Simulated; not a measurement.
NaI:
```yaml
crystal:
  lattice:
    - [0.00000, 3.12961, 3.12961]
    - [3.12961, 0.00000, 3.12961]
    - [3.12961, 3.12961, 0.00000]
  atoms:
    - { symbol: Na, position: [0.00000, 0.00000, 0.00000] }
    - { symbol: I, position: [0.50000, 0.50000, 0.50000] }
```

Tensor components refer to the Cartesian frame of this cell.

Task: Give the high-frequency dielectric tensor and the Born effective charge tensors of the independent atoms from DFPT, the unnamed program at the LDA level (PAW).

Result: 
ε∞:
```
3.63  0.00  0.00
0.00  3.63  0.00
0.00  0.00  3.63
```
Z* of atom 1 (Na), rows: field, columns: displacement, in e:
```
1.16  0.00  0.00
0.00  1.16  0.00
0.00  0.00  1.16
```
Z* of atom 2 (I), rows: field, columns: displacement, in e:
```
-1.16   0.00   0.00
 0.00  -1.16   0.00
 0.00   0.00  -1.16
```

Space group Fm-3m (rock salt). The LDA relaxation kept the symmetry of its start; phonons on a q-mesh show no instability. Scalar-relativistic: spin–orbit coupling is off unless named, which matters more the heavier the elements.

Potentials: the later of the program's two PAW sets.
